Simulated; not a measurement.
Monolayer Ti2F2N (M2XT2 MXene (fcc sites)-type, P-3m1 in the vacuum cell, 5 atoms) under equal strain ε along x and y, atoms relaxed, the unnamed program at the r²SCAN+D4 level (PAW). Strained cells keep size and symmetry, so buckling is not allowed; words on stability below refer to the unstrained layer.

```tsv
ε (%)	tension xx (N/m)
-4	?
-2	-3.70
0	0.00
2	4.72
4	8.82
```

**Question.** Fit the shown tensions and predict the withheld one.

**Answer.** A parabola gives σ = 0.25 + 206.4ε + (250)ε² N/m, whose slope estimates C11 + C12. At ε = -0.04 that is -7.61 N/m. The run itself gave -9.01 N/m. The tension rises more from 0 to 2 % than from -2 to 0 % or from 2 to 4 %, so no single parabola describes it well, and the extrapolation and the fitted curvature are unreliable.

The layer was typed in or built on a layer type; whether it exists free-standing was not checked. The r²SCAN+D4 relaxation kept the symmetry of its start; its stability against distortions is not shown here. The workflow began spin-polarised and lost its moments; the strained cells were started without moments, so magnetic order under strain was not tested.

Potentials: the later of the program's two PAW sets.
